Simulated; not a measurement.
Formation energies at 0 K from the unnamed program at the PBE level (PAW), against the elements in the same set-up, with no fitted corrections:

```json
[
 {"phase": "CaZn, Cmcm (Ca on 4c, Zn on 4c)", "ΔH_f (eV/atom)": "-0.252"},
 {"phase": "CaZn5, P6/mmm (Ca on 1a, Zn on 3g, Zn on 2c)", "ΔH_f (eV/atom)": "-0.235"}
]
```

**Question.** Is CaZn2, Imma (Ca on 4e, Zn on 8h) stable against these phases and the elements? Estimate its formation energy too.

**Answer.** Its ΔH_f is -0.306 eV/atom. The lowest competing mixture is 0.50 CaZn5 + 0.50 CaZn (fractions of atoms) at -0.243 eV/atom, so it lies 63 meV/atom below it and is stable within this set. The full set behind this holds at least three quarters of the ordered compounds of these elements in the selection from the Crystallography Open Database that was checked; others could change the result.

Standing as an ambient phase not checked: CaZn2, Imma (Ca on 4e, Zn on 8h); CaZn, Cmcm (Ca on 4c, Zn on 4c); CaZn5, P6/mmm (Ca on 1a, Zn on 3g, Zn on 2c). All cells were relaxed under the symmetry of their starts (and spin orders); stability against distortions was not tested throughout.

Potentials: the later of the program's two PAW sets.

Formation energies count from the lowest solids of the elements computed at the same level, not from gases: fcc Ca, and Zn in a C2/m cell rather than its real hcp structure.
